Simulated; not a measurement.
Values for one crystal, relaxed and computed with an electronic-structure code at the PBEsol level (PAW); other levels are named.

```yaml
volume_per_atom: 25.40 Å³
band_gap: 0.56 eV (direct)
Gap with spin–orbit coupling: 0.54 eV
Bulk modulus (Birch–Murnaghan fit): 66.7 GPa
Poisson's ratio: 0.29
conduction_band_minimum: at Γ
electron_effective_mass: 0.045 mₑ (isotropic)
```

Problem. Pick the material that matches.
(A) ZnS, zinc blende
(B) InP, zinc blende
(C) In2O3, corundum
(D) BN, zinc blende

Solution. B, InP, zinc blende

Space group F-43m (zinc blende). The cell was relaxed with PBEsol under the symmetry of its start. Spin–orbit coupling is left out wherever it is not named.

Potentials: the earlier of the program's two PAW sets. The files were generated under PBE; for other functionals the program regenerates the frozen cores, and for LDA and PBEsol the local potential too.
